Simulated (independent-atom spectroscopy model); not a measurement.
FeAs₂: photoelectron survey

Material: FeAs₂, density 7.473 g/cm³ (from a cell in the Crystallography Open Database). Simulated survey. Each area is atoms × Dirac-Hartree-Slater cross section × dipole angular factor (unpolarised light) × TPP-2M mean free path, with flat transmission and tabulated elemental binding energies, so there are no chemical shifts. The TPP-2M gap parameter is set to 0, which shortens the paths if the solid is an insulator. Listed are full shells bound by more than 14 eV, with kinetic energy above 150 eV and area above 1 % of the strongest (a doublet is listed only if both partners pass the cuts on binding and kinetic energy, and then whole if its stronger partner passes 1 %); Auger lines and the 2s levels of N, O and F are left out, and shallow levels are bands in real solids.

Input settings:

```yaml
task: "xps"
elements: ["Fe", "As"]
counts: [1, 2]
density: 7.473   # g/cm^3
photon_energy: 1486.7   # eV
source_analyser_angle: 54.7   # deg
valence_electrons: 18
tpp_gap_parameter: 0.0   # eV
```

Conditions: photon energy 1486.7 eV, 54.7° between source and analyser.

```tsv
binding energy (eV)	assignment	relative intensity
41.7	As 3d	54.6
52.7	Fe 3p	24.9
91.3	Fe 3s	11.0
141.2	As 3p3/2	76.9
146.2	As 3p1/2	39.9
204.7	As 3s	36.9
706.8	Fe 2p3/2	100.0
719.9	Fe 2p1/2	51.2
844.6	Fe 2s	38.1
```
